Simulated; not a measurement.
## Energy ranking of Na2PbSe structures

Level of theory: DFT PBE, scalar-relativistic, plane waves, PAW. Settings: cutoff 420 eV, Γ-centred meshes spaced at most about 0.3 Å⁻¹, and about 0.25 Å⁻¹ or finer for metals (2π included), Gaussian smearing. No spin polarisation.

The zero of energy is the elements' standard structures at the same level; no fitted shifts are applied.

All energies are static (0 K, no zero-point motion). The comparison covers the computed candidates alone. The k mesh leaves some 4 meV/atom of noise in the energy of each metallic cell. These runs have no spin–orbit coupling, which can matter for Pb. The reference form of Se is held partly by dispersion forces, which this level lacks.

Invented guesses were relaxed alike, and ends that match in structure were merged. ΔE counts from the first row. Coordination counts Na or Pb atoms around Se (for each partner element, those within 1.25 times its shortest distance or 1.15 times the sum of covalent radii, where it is the nearest in units of that sum or under 1.3; a plus sign parts groups by distance over the sum of covalent radii). The ends were matched against large subsets of the Crystallography Open Database and the Materials Project, so a missing match doesn't prove that a structure is unreported.

| # | reached from | type and space group | atoms | Å³/atom | coordination | ΔE (meV/atom) | gap on mesh (eV) | in databases |
| --- | --- | --- | --- | --- | --- | --- | --- | --- |
| 1 | random cell | P4/mmm (No. 123) | 4 | 25.4 | Se 10 | 0 | 0.00 | no match |
| 2 | random cell | P-3m1 (No. 164) | 4 | 29.5 | Se 6+2 | 4 | 0.00 | no match |
| 3 | random cell | P6_3mc (No. 186) | 8 | 30.1 | Se 7 | 20 | 0.00 | no match |
| 4 | BaZrN2 type (P4/nmm) | P4/nmm (No. 129) | 8 | 28.0 | Se 5+4 | 69 | 0.00 | no match |
| 5 | random cell | P4/mmm (No. 123) | 4 | 25.7 | Se 12 | 77 | 0.00 | no match |
| 6 | Ca2GaSn type (Amm2) | Amm2 (No. 38) | 4 | 29.8 | Se 7 | 87 | 0.00 | no match |

The first two are tied within the noise. The first: Space group P4/mmm (No. 123), tetragonal, a = 3.965 Å, c = 6.451 Å. Na has 1 Na at 2.71 Å, 4 Se at 3.11 Å and 4 Pb at 3.37 Å; around Pb lie 2 Se at 3.23 Å, 8 Na at 3.37 Å and 4 Pb at 3.96 Å; around Se lie 8 Na at 3.11 Å, 2 Pb at 3.23 Å and 4 Se at 3.96 Å. Its energy over the elements is −0.54 eV/atom. It lies below the elements, which doesn't yet make it stable against other compounds or structures. An observed structure of this formula, if there is one, may be missing.

```cif
data_structure
_symmetry_space_group_name_H-M 'P4/mmm'
_symmetry_Int_Tables_number 123
_cell_length_a 3.9648
_cell_length_b 3.9648
_cell_length_c 6.4511
_cell_angle_alpha 90.000
_cell_angle_beta 90.000
_cell_angle_gamma 90.000
_cell_volume 101.41
loop_
_atom_site_label
_atom_site_type_symbol
_atom_site_symmetry_multiplicity
_atom_site_Wyckoff_symbol
_atom_site_fract_x
_atom_site_fract_y
_atom_site_fract_z
_atom_site_occupancy
Na1 Na 2 g 0.00000 0.00000 0.29000 1
Pb1 Pb 1 c 0.50000 0.50000 0.00000 1
Se1 Se 1 d 0.50000 0.50000 0.50000 1
```

The second: Space group P-3m1 (No. 164), trigonal, a = 4.612 Å, c = 6.401 Å. Na has 3 Se at 2.89 Å, 3 Pb at 3.38 Å and 3 Na at 3.49 Å; around Pb lie 2 Se at 3.20 Å and 6 Na at 3.38 Å; Se is surrounded by 6 Na at 2.89 Å and 2 Pb at 3.20 Å. Counting Na or Pb atoms around Se, the first has Se 10 and the second has Se 6+2. Cells relaxed within their symmetry can be saddle points.

```
Na Pb Se
1.0
     4.61175    0.00000    0.00000
    -2.30588    3.99389    0.00000
     0.00000    0.00000    6.40052
Na Pb Se
2 1 1
Direct
  0.33333 0.66667 0.67593
  0.66667 0.33333 0.32407
  0.00000 0.00000 0.00000
  0.00000 0.00000 0.50000
```
